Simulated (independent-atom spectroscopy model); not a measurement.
Simulated primary fluorescence of a thick homogeneous sample (Sherman equation, xraylib cascade cross sections); no secondary enhancement or detector response. Only a fixed set of main lines is modelled (Kα, Kβ; from Sc Lℓ, Lη, Lα, Lβ1-4,6,15, Lγ1-3; from Gd Mα and Mβ, which are rough), and Siegbahn partners within 80 eV are merged at their weighted mean. Lines under 1 keV or 0.3 % are left out. Conditions: 22.163 keV photons, incidence 45°, take-off 45° from the surface.

**Question.** Which composition gives this spectrum?

| energy (keV) | relative intensity |
| --- | --- |
| 2.634 | 0.59 |
| 2.984 | 21.6 |
| 3.151 | 9.1 |
| 3.223 | 6.1 |
| 3.348 | 2.6 |
| 3.520 | 0.47 |
| 3.747 | 0.50 |
| 4.509 | 100.0 |
| 4.932 | 16.3 |

A. TiAg
B. Ti₄Ag
C. Ti₃Ag
D. Ti₂Ag

**Answer.** D. Assignments: 2.634 Ag Lℓ, 2.984 Ag Lα1,2, 3.151 Ag Lβ1, 3.223 Ag Lβ3,4, 3.348 Ag Lβ2,15, 3.520 Ag Lγ1, 3.747 Ag Lγ2,3, 4.509 Ti Kα1,2, 4.932 Ti Kβ1,3. In a thick sample the intensity ratios also depend on absorption in the matrix, so the composition follows only by matching a full calculation.
